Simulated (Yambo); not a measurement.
Yambo run on SiO2 (space group C2/c, No. 15). The wavefunctions are PBEsol (pw.x of Quantum ESPRESSO, ONCV potentials, scalar-relativistic) ones on a 2×2×4 mesh (32 occupied bands); a = b = 6.900 Å, c = 5.085 Å, α = β = 108.65°, γ = 75.40°.

Yambo input:

```
rim_cut
gw0
dyson
el_el_corr
HF_and_locXC
ppa
em1d
RandQpts= 1000000
RandGvec= 1 Ry
EXXRLvcs= 84 Ry
VXCRLvcs= 336 Ry
Chimod= "HARTREE"
% BndsRnXp
 1 | 140 |
%
NGsBlkXp= 7 Ry
% LongDrXp
 1.0 | 1.0 | 1.0 |
%
PPAPntXp= 27.2114 eV
% GbndRnge
 1 | 304 |
%
GTermKind= "BG"
DysSolver= "n"
ExtendOut
% QPkrange
 1 | 1 | 32 | 33 |
 7 | 7 | 32 | 32 |
%
```

k points by index: 1 = Γ, 7 = (-0.5, -0.5, 0).

Table of the .qp output:

```
#    K-point    Band    Eo [eV]    E [eV]    E-Eo [eV]    Vxc [eV]    Vnlxc [eV]    Sc|Eo [eV]    Sc|E [eV]    dSc/dw|Eo [eV]    Re(Z)    Im(Z)
#
    1    32    -0.101104    -1.962865    -1.861760    -19.85661    -25.84198    3.721484    4.123604    -5.876997    0.822383    -0.001086
    1    33    5.786005    6.965578    1.179572    -8.504224    -4.728588    -2.453485    -2.596063    -3.288927    0.892167    -0.717387E-3
    7    32    0.000000    -1.849779    -1.849779    -19.84956    -25.80438    3.706426    4.105045    -5.863570    0.822717    -0.001070
```
(The two width columns are left out.) Convergence of these settings isn't established.

Geometry of the Materials Project entry, not relaxed at this level.

This is not the ordinary phase of the substance.
